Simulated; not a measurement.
TeO2, first-principles data

TeO2:
```
CELL_PARAMETERS angstrom
      4.43441     0.00000     0.00000
      0.00000     4.88378     0.00000
      0.00000     0.00000     8.78168
ATOMIC_POSITIONS crystal
  Te 0.38143 0.03235 0.60250
  Te 0.11857 0.96765 0.10250
  Te 0.88143 0.46765 0.39750
  Te 0.61857 0.53235 0.89750
  O  0.77393 0.14321 0.53986
  O  0.72607 0.85679 0.03986
  O  0.27393 0.35679 0.46014
  O  0.22607 0.64321 0.96014
  O  0.17069 0.75321 0.27508
  O  0.32931 0.24679 0.77508
  O  0.67069 0.74679 0.72492
  O  0.82931 0.25321 0.22492
```

Space group P2_12_12_1 (No. 19); conventional cell a = 4.434 Å, b = 4.884 Å, c = 8.782 Å, α = β = γ = 90.00°.

Method: DFT-r²SCAN with PAW potentials. The cell and atoms are relaxed at this level. Other levels are named where they apply.

**Cell and energy**

```
Quantity                                                      Result
-----------------------------------------------------  -------------
Volume per atom                                             15.85 Å³
Density                                                   5.57 g/cm³
Formation energy from the elements (no fitted shifts)  -1.03 eV/atom
```

**Electronic structure**

```
Item                                                                                                                                          Value
----------------------------------------  ---------------------------------------------------------------------------------------------------------
Band gap                                                                                                                         3.50 eV (indirect)
Valence-band maximum                      on the Γ–X line, 23 % of the way from Γ (k = -0.115, 0.000, 0.000 in fractions of the reciprocal vectors)
Conduction-band minimum                                  off the standard path, at k = (0.365, 0.312, 0.000) in fractions of the reciprocal vectors
Smallest direct gap on the standard path                                                                                                    3.72 eV
Electron effective mass                                                                                      0.48, 0.79, 0.93 mₑ (principal values)
Hole effective mass                                                                                             2.8, 3.5, 5.1 mₑ (principal values)
HSE06 gap on the r²SCAN cell                                                                                                                4.26 eV
Gap with spin–orbit coupling                                                                                                                3.37 eV
```

**Mechanics**

```
Property                                                                                                                                                        Value
-----------------------------------------------------------  --------------------------------------------------------------------------------------------------------
Bulk modulus (Birch–Murnaghan fit)                                                                                                                           26.7 GPa
Pressure derivative B′                                                                                                                                            7.2
Elastic constants (relaxed ions, GPa)                        C11 = 59.2, C22 = 56.1, C33 = 50.8, C12 = 6.6, C13 = 8.4, C23 = 26.6, C44 = 46.2, C55 = 42.3, C66 = 28.3
Mechanical stability                                                                                                           stable (all eigenvalues of C positive)
Hill bulk and shear moduli                                                                                                                          27.6 and 28.9 GPa
Young's modulus                                                                                                                                              64.2 GPa
Poisson's ratio                                                                                                                                                  0.11
Debye temperature from the elastic constants                                                                                                                    295 K
Piezoelectric stress constants (proper, relaxed ions, C/m²)                                                                       e14 = -0.16, e25 = 0.53, e36 = 0.03
```

**Dielectric response**

```
Item                                                                               Result
--------------------------------------------------------  -------------------------------
Electronic dielectric constant ε∞ (DFPT)                  4.43 (xx), 4.37 (yy), 4.85 (zz)
Static dielectric constant ε0 (ions relaxed, cell fixed)  10.7 (xx), 12.7 (yy), 22.3 (zz)
Born charges (a third of the trace)                          Te +4.48, O -2.26 to -2.22 e
```

**Phonons**

```
Property                                                             Value
--------------------------------------------------  ----------------------
Highest zone-centre frequency (without LO–TO term)                814 cm⁻¹
Zone-centre stability                               no imaginary mode at Γ
```

**Charges**

```
Property                    Result
-------------  -------------------
Bader charges  Te +2.45, O -1.22 e
```

The first step of the workflow began from a Materials Project structure, measured or hypothetical; the Crystallography Open Database files this formula in space group No. 19, but the cells were not matched. Its standing as an ambient phase is unchecked. Symmetry was held in the r²SCAN relaxation. Signs of piezoelectric constants follow the polarity of the cell as given. The references are the lowest solids computed at this level, not always the standard phases (solids in place of the gases). Spin–orbit coupling is left out wherever it is not named.

Potentials: the earlier of the program's two PAW sets. The files were generated under PBE; for other functionals the program regenerates the frozen cores, and for LDA and PBEsol the local potential too.
